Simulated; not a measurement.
# MgSe: computed property card

MgSe:
```
MgSe
1.0
    4.22035     0.00000     0.00000
   -2.11017     3.65493     0.00000
    0.00000     0.00000     6.78263
Mg Se
2 2
Direct
  0.66667   0.33333   0.49758
  0.33333   0.66667   0.99758
  0.66667   0.33333   0.87742
  0.33333   0.66667   0.37742
```

Space group P6_3mc (No. 186), wurtzite; conventional cell a = b = 4.2203 Å, c = 6.7826 Å, α = β = 90.00°, γ = 120.00°.

Method: PBEsol (plane waves, PAW). Structure relaxed to zero pressure with the same functional. Other levels are named where they apply.

**Cell and energy**

```json
{
 "volume_per_atom": "26.16 Å³",
 "density": "3.28 g/cm³",
 "Formation energy from the elements (no fitted shifts)": "-1.22 eV/atom"
}
```

**Electronic structure**

```json
{
 "band_gap": "2.52 eV (direct)",
 "valence_band_maximum": "at Γ",
 "conduction_band_minimum": "at Γ",
 "electron_effective_mass": "0.18, 0.19, 0.19 mₑ (principal values)",
 "Electron effective mass with spin–orbit coupling": "0.18, 0.19, 0.19 mₑ (principal values)",
 "hole_effective_mass": "0.18, 3.0, 3.0 mₑ (principal values)",
 "HSE06 gap on the PBEsol cell": "3.64 eV",
 "Gap with spin–orbit coupling": "2.42 eV"
}
```

**Mechanics**

```json
{
 "Bulk modulus (Birch–Murnaghan fit)": "474 kbar",
 "Pressure derivative B′": "4.0"
}
```

The first step of the workflow began from a Materials Project structure, measured or hypothetical; the Crystallography Open Database copy checked does not list it. COD files the formula under space group No. 225. Whether it is the stable phase at ambient conditions was not checked. The PBEsol relaxation kept the symmetry of its start; whether a distortion lowers the energy is not shown. The references are the lowest solids computed at this level, not always the standard phases. Spin–orbit coupling is left out wherever it is not named.

Potentials: the later of the program's two PAW sets.
